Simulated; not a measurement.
## Electrostatic potentials at the Li nuclei in Li₂MgBr₄

Cell: a computed structure from the Materials Project (it need not be an observed phase).

Space group Imma (No. 74); a = 7.9453, b = 7.9654, c = 10.6332 Å.

```
site  Wyckoff  site symmetry       x       y       z
 Li1       4a          2/m..  0.0000  0.5000  0.0000
 Li3       4c          .2/m.  0.2500  0.2500  0.2500
  Mg       4b          2/m..  0.5000  0.0000  0.0000
 Br7       8h            m..  0.0000  0.0143  0.2538
 Br9       8i            .m.  0.7580  0.2500  0.5039
```

One atom of each set is listed; the run and its k-mesh use a cell of 14 atoms with edges of 7.74, 7.74, 7.74 Å.

Level of theory: DFT, r2SCAN, plane waves and PAW, scalar-relativistic, 500 eV cutoff, Γ-centred 5×5×5 k-points, Fermi–Dirac smearing 0.02 eV.

The potential at a nucleus is that of all electrons and the other nuclei. A higher potential binds the core electrons more strongly, so differences between sites of one element are the initial-state part of core-level shifts.

(1) Rank the Li sites by the potential at the nucleus, lowest first, and give each against the lowest.
A. Li3: 6 Br at 2.70–2.73 Å
B. Li1: 6 Br at 2.70–2.86 Å

Answers

(1) A (0.00 V), B (1.09 V).

Cost: the run behind this (14 atoms in its input) needed 2.3 min of wall time on one thread of Intel Xeon Platinum 8488C (Sapphire Rapids). The command was `dft run input.yaml --threads 1 --pin off --max-ram 2560MiB --backend cpu --events-out ev --progress --plain --runs-dir out`. The host was shared, and the program was a development build.
